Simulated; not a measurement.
Si₃Ge (P-4m2), relaxed with PBEsol (plane waves, PAW): a = b = 3.8811 Å, c = 5.4782 Å, α = β = γ = 90.00°.

- gap (eV): 0.25
- ΔH_f (eV/atom): 0.01
- B₀ by P(V) fit (GPa): 87.4
- K_Hill (GPa): 87.7
- G_Hill (GPa): 59.3
- electron conductivity mass (mₑ): 0.28
- Θ_D (K): 521

### Question
The same phase is relaxed and computed with r²SCAN in the same code. What are the cell and these values now?

### Answer
a = b = 3.8859 Å, c = 5.4883 Å, α = β = γ = 90.00°.

* **gap (eV)**: 0.56
* **ΔH_f (eV/atom)**: 0.01
* **B₀ by P(V) fit (GPa)**: 90.8
* **K_Hill (GPa)**: 91.0
* **G_Hill (GPa)**: 66.3
* **electron conductivity mass (mₑ)**: 0.29
* **Θ_D (K)**: 550

Typed or built starts, not in the databases checked: Si3Ge, P-4m2 (Si on 2g, Si on 1a, Ge on 1c). All cells were relaxed under the symmetry of their starts (and spin orders); stability against distortions was not tested throughout. Spin–orbit coupling is left out wherever it is not named.

Potentials: the earlier of the program's two PAW sets. The files were generated under PBE; for other functionals the program regenerates the frozen cores, and for LDA and PBEsol the local potential too.

The program is a plane-wave DFT code.

Formation energies count from the lowest solids of the elements computed at the same level, not from gases.
